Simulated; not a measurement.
A decomposition energy, worked out: Zr2GeCl4

These are results of an electronic-structure code, DFT PBE, scalar-relativistic, plane waves, PAW, not measurements. All cells share a 420 eV cutoff and Γ-centred k meshes spaced about 0.3 Å⁻¹ or finer (0.25 for metals, 2π included). No spin polarisation.

Energies over the elements count from the elements' standard structures at the same level (Cl₂ as a molecule), with no fitted energy shifts.

Temperature and zero-point effects are left out. Weakly bound directions are ill-defined at this level, which has no dispersion term (Zr2GeCl4 P3m1, ZrCl4 P2/c).

A trial structure of Zr2GeCl4 (reached from: Nb2CuSe4 type (P3m1); relaxed: space group P3m1 (No. 156), a = 3.333 Å, c = 19.636 Å) has a formation energy of -1.259 eV/atom. At its composition the lowest mixture among the elements and 11 reference phases computed alike (others may be missing) consists of these:

```tsv
phase	source	ΔE_f (eV/atom)
ZrCl4 (P2/c)	Materials Project	-1.868
ZrGe (Pnma)	Materials Project	-0.817
```

Task: Write the balanced decomposition and find its energy per atom, per formula unit and per mole of formula units.

Result: Balancing Zr, Ge and Cl gives Zr2GeCl4 → ZrCl4 + ZrGe. The left side holds 7 atoms, and the products take 5/7 (ZrCl4) and 2/7 (ZrGe) of them. The mixture therefore lies at 5/7 × (-1.868) + 2/7 × (-0.817) = -1.568 eV/atom. The reaction energy is -1.568 − (-1.259) = -0.309 eV/atom. Times 7 atoms that is -2.163 eV per Zr2GeCl4, and times 96.485 it is -209 kJ per mole of Zr2GeCl4. Decomposition is downhill, so the trial structure is unstable against this mixture.
